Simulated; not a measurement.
Input file for the unnamed code:

Unnamed-code input:
```yaml
crystal:
  lattice:
    - [2.2559719582, 0.0, 0.0]
    - [-1.1279859791, 1.953729026, 0.0]
    - [0.0, 0.0, 3.5611289799]
  atoms:
    - { symbol: Be, position: [0.3333333333, 0.6666666667, 0.75] }
    - { symbol: Be, position: [0.6666666667, 0.3333333333, 0.25] }
kpoints:
  mp_grid: { grid: [21, 21, 12] }
  band_path:
    path:
      - [[0.0, 0.0, 0.0], [0.5, 0.0, 0.0], [0.3333333333, 0.3333333333, 0.0], [0.0, 0.0, 0.0], [0.0, 0.0, 0.5], [0.5, 0.0, 0.5], [0.3333333333, 0.3333333333, 0.5], [0.0, 0.0, 0.5]]  # Γ-M-K-Γ-A-L-H-A
      - [[0.5, 0.0, 0.5], [0.5, 0.0, 0.0]]  # L-M
      - [[0.3333333333, 0.3333333333, 0.5], [0.3333333333, 0.3333333333, 0.0]]  # H-K
    npoints: 12
hamiltonian:
  xc: r2scan
  dispersion: d4
  pseudopotentials: { paw: { folder: ./paw }, kind: paw }
scf:
  n_extra_bands: 8
  convergence: { dr2_threshold: 0.0000000001 }
  occupations: { method: gaussian, width: 0.1 }
checkpoint: { write: metal.run }
output:
  forces: true
  stress: true
  eigenvalues: true
  cutoff_correction: 700 eV
  dos:
    e_range: [-15.0, 12.0]
    de: 0.05
    nscf_kmesh: { grid: [31, 31, 17] }
    projected: { site_lists: { cell: [Be] } }
```

Output (shortened):

```
Pseudopotentials: kind: paw
Pseudopotential: Be, paw, valence charge 2
Functional definition: r2SCAN
Crystal: 2 atoms, lattice volume = 15.696 Å³
Basis set: ecut = 500 eV, 391 PW (Γ), exchange–correlation on 72×72×108 points (64 copies of the dense FFT grid, shifted against one another)
Bands: 10, of which v1, the nominal top of the filled ones, is band 2 counted from 1 (1 counted from 0)
Symmetry: 24 space group operations
Space group: P63/mmc (ITA 194), of the structure as read, at distance tolerance 2.5e-5 Å
k-points: 336 of 5292
PAW frozen core: Be, regenerated for the run's functional
Initial density: superposition of atomic densities (chi_scale 0.1, normalization cell)
Initial wavefunctions: pseudopotential atomic-orbital guess
Eigensolver: davidson
Functional: x = r2scan, c = r2scan; τ floored in thin density (d = 2e-4 eV/Å³)
iter 1 solved again at ethr=5.65e-4 eV; its pass at ethr=3.10e-3 eV (dr2=2.26e-2 eV) is discarded
SCF iter   1: F=—  HF=-186.701956 eV  |F-HF|=—  |Δ(HF+E_count)|=         —  Δρ=1.43e-2  dr2=2.26e-2  dr2_τ=5.80e-2  ethr=5.65e-4  ⟨swp⟩=1.3  Hψ=28235  notcnv=0
all-band conjugate gradients solve this SCF's bands
preconditioner: auto → none
SCF iter   2: F=—  HF=-186.752302 eV  |F-HF|=—  |Δ(HF+E_count)|=   5.03e-2  Δρ=8.69e-3  dr2=8.41e-3  dr2_τ=4.15e-4  ethr=5.64e-4  ⟨swp⟩=2.8  Hψ=6632  notcnv=0
SCF iter   3: F=—  HF=-186.762133 eV  |F-HF|=—  |Δ(HF+E_count)|=   9.83e-3  Δρ=1.07e-3  dr2=1.47e-4  dr2_τ=8.64e-6  ethr=2.10e-4  ⟨swp⟩=2.1  Hψ=5168  notcnv=0
SCF iter   4: F=—  HF=-186.762098 eV  |F-HF|=—  |Δ(HF+E_count)|=   3.54e-5  Δρ=2.55e-4  dr2=8.15e-6  dr2_τ=5.11e-8  ethr=3.66e-6  ⟨swp⟩=1.0  Hψ=3360  notcnv=0
SCF iter   5: F=—  HF=-186.762096 eV  |F-HF|=—  |Δ(HF+E_count)|=   1.92e-6  Δρ=3.39e-6  dr2=6.27e-10  dr2_τ=8.16e-11  ethr=2.04e-7  ⟨swp⟩=1.0  Hψ=3360  notcnv=0
SCF iter   6: F=—  HF=-186.762096 eV  |F-HF|=—  |Δ(HF+E_count)|=   2.58e-7  Δρ=2.92e-7  dr2=9.59e-12  dr2_τ=4.90e-13  ethr=2.50e-12  ⟨swp⟩=4.4  Hψ=8161  notcnv=0
SCF iter   7: F=-186.762096 eV  HF=-186.762096 eV  |F-HF|=2.84e-14  |Δ(HF+E_count)|=  1.05e-12  Δρ=3.71e-8  dr2=1.62e-13  dr2_τ=2.44e-15  ethr=1.00e-12  ⟨swp⟩=2.0  Hψ=8738  notcnv=0
SCF 1 converged in 7 iterations: F = -186.762096 eV  dr2 = 1.62e-13
NSCF: frozen V_eff on 111 k-points
NSCF: frozen V_eff on 864 k-points
SCF converged after 7 iterations
Free energy (F): -186.762096 eV
Harris-Foulkes:  -186.762096 eV  (|F-HF|=2.84e-14)
Internal energy: -186.760588 eV  (E = F + TS)
E sigma→0 (E₀):  -186.761342 eV
Entropy (-TS):   -0.001508 eV (-0.754 meV/atom)
Estimated correction to a cutoff of 700 eV: -0.000266 eV
Fermi energy:    8.335848 eV
--- Per-component energies (eV) ---
  E_band       = 11.312909
  E_kinetic    = 42.580370
  E_local      = 7.055018  (includes V_loc(G=0)·N_el)
  E_nonlocal   = 7.227589
  E_hartree    = 0.086629
  E_xc         = -39.033394
  E_vxc        = -44.595386  (∫ρ·V_xc dr)
  E_paw        = -120.866316  (= ΣΔE_a)
  E_vpaw       = -2.891248  (= ΣTr[D̂ρ^β])
  E_aug_tail   =  0.000000  (compensation charges beyond the density's cutoff)
  E_vtau       = 1.763308  (kinetic-family band-sum trace: ∫τ·v_τ [+ j·A + Jᵃ·Aᵃ] dr)
  E_ewald      = -83.696691
  E_disp       = -0.089738  (pairwise vdW)
  E_core_change = -0.024054  (= ΣΔE_core)
  E_smearing   = -0.001508  (= −TS)
  E_closure    = 0.000000  (closes the sum)
  Σ components = -186.762096   (vs F -186.762096, Δ=0.00e0)
  [band-id]    e_kinetic+e_local+e_nonlocal+2·e_hartree+e_vxc+e_vpaw+e_augmentation_tail+e_vtau = 11.312909   (vs E_band 11.312909, Δ=2.56e-8)
--- Forces (eV/Å), atoms counted from 1 ---
  atom   1  Be     0.00000000     0.00000000     0.00000000
  atom   2  Be     0.00000000     0.00000000     0.00000000
  max |Σ_I F_I| component: 3.70e-17 eV/Å
--- Stress (GPa, compression-positive) ---
       -0.021053       0.000000       0.000000
        0.000000      -0.021053       0.000000
        0.000000       0.000000      -0.006885
  P = ⅓ Tr σ = -0.0163 GPa (-0.163 kbar)
  The stress holds the Pulay correction. Without it, at fixed plane waves, as pw.x and ABINIT print it: P = -0.0216 GPa
  The stress includes an estimate of the error left by incomplete SCF convergence (largest component 0.0000 GPa).
--- Band table (eV; the first three rows and the last of 336) ---
  k-point 0: bands = ["-3.9908", "3.4901", "9.3260", "25.8020", "25.8020", "28.8519", "28.8519", "31.1007", "36.8662", "38.3413"]
  k-point 1: bands = ["-3.9256", "3.0942", "9.8719", "25.8622", "25.8622", "28.8380", "28.8380", "30.5299", "37.2238", "38.0585"]
  k-point 2: bands = ["-3.7303", "2.1924", "11.2226", "26.0398", "26.0398", "28.7830", "28.7830", "29.0402", "37.4520", "37.4520"]
  k-point 335: bands = ["7.1285", "7.1285", "8.6036", "8.6036", "14.9905", "14.9905", "26.0038", "26.0038", "33.8619", "33.8619"]
  band table: 10 of 10 bands, residual norms ≤ 1.0e-3 eV
```

Cost: very roughly 21 core-seconds on shared cores.

Space group P6_3/mmc (hcp (Mg type)). The r²SCAN+D4 relaxation kept the symmetry of its start. The pairwise dispersion correction was not fitted to metals. Axis ratios of metals converge slowly with the k-mesh, so a and c are less sure than the volume.

Potentials: the earlier of the program's two PAW sets. The files were generated under PBE; for other functionals the program regenerates the frozen cores, and for LDA and PBEsol the local potential too.

The unnamed code is a plane-wave DFT program.
